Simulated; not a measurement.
Problem. Each is relaxed and computed with r²SCAN (plane waves, PAW). Which is the only one with a gap?
(A) GaAs, CsCl type
(B) TaAs, CsCl type
(C) NaCl, CsCl type
(D) NbP, CsCl type

Solution. C, NaCl, CsCl type. NaCl: gap 4.91 eV (indirect); GaAs: metal; TaAs: metal; NbP: metal. Constructed cells (a structure type filled with these elements, in neither database checked): GaAs, CsCl type; TaAs, CsCl type; NbP, CsCl type. Not the usual ambient phase: NaCl, CsCl type; GaAs, CsCl type; TaAs, CsCl type; NbP, CsCl type. Unstable at this level: NaCl, CsCl type; GaAs, CsCl type. All cells were relaxed under the symmetry of their starts (and spin orders); stability against distortions was not tested throughout. Rows with no word on spin ran without spin polarisation. Spin–orbit coupling is left out wherever it is not named.

Potentials: the later of the program's two PAW sets.
